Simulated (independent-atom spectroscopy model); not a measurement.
Model calculation of the angle-resolved photoelectron peak ratio of a uniform film on a substrate, with effective attenuation lengths from TPP-2M inelastic mean free paths (nominal band gaps) corrected for elastic scattering by the single-scattering albedo, Dirac-Hartree-Slater cross sections, magic-angle geometry in the dipole approximation. Angles are from the surface normal. Film Ir (20.04 g/cm³) on GaAs (5.32 g/cm³), photon energy 1253.6 eV, peaks Ir 4d5/2 (film) and As 3p3/2 (substrate).

Attenuation lengths: 0.916 nm for the film peak in the film, 1.03 nm for the substrate peak in the film and 1.98 nm in the substrate.

Problem. The model is R = R∞·[1 − exp(−d/(L_f cos θ))]/exp(−d/(L_s cos θ)), with L_f and L_s the lengths of the film and substrate peaks in the film, and R∞ = 4.850 the ratio of the two bulk signals. How thick is the film?

| emission angle (°) | film/substrate ratio |
| --- | --- |
| 0 | 30.3 |
| 10 | 31.3 |
| 20 | 34.9 |
| 30 | 42.4 |
| 40 | 58.3 |
| 45 | 73.1 |
| 50 | 97.5 |
| 55 | 142 |

Solution. d = 2.0 nm. At normal emission 1 − exp(−d/L_f) = 0.887 and exp(−d/L_s) = 0.142, which gives R ≈ 30.3.
